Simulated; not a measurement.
ScC (rock salt) was relaxed and computed twice (plane waves, PAW), once with PBE and once with PBEsol.

```csv
,run 1,run 2
cell,"a = b = c = 4.6805 Å, α = β = γ = 90.00°","a = b = c = 4.6328 Å, α = β = γ = 90.00°"
ΔH_f (eV/atom),-0.15,-0.19
B₀ by P(V) fit (GPa),153,164
```

Q: Which run used which functional?

A: Run 1 is PBE, run 2 is PBEsol.

Standing as an ambient phase not checked: ScC, rock salt. All cells were relaxed under the symmetry of their starts (and spin orders); stability against distortions was not tested throughout. Rows with no word on spin ran without spin polarisation.

Potentials: the later of the program's two PAW sets.

The program is a plane-wave DFT code.

Formation energies count from the lowest solids of the elements computed at the same level, not from gases.
